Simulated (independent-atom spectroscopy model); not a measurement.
Computed as the mass-weighted sum of elemental attenuation coefficients from the Elam tables.

Task: What fraction of a narrow beam of 122.1 keV photons passes 0.31 mm of Th₂SeN₂ (density 9.328 g/cm³)?

Result: The formula mass is 571.0 g/mol (xraylib weights).

```tsv
element	atoms	mass fraction	μ/ρ (cm²/g)	product
Th	2	0.8126	4.094	3.327
Se	1	0.1383	0.4021	0.05561
N	2	0.0491	0.1441	0.007070
```

The sum is μ/ρ = 3.390 cm²/g, so μ = 31.62 cm⁻¹ and the transmission is exp(−μt) = 0.375.
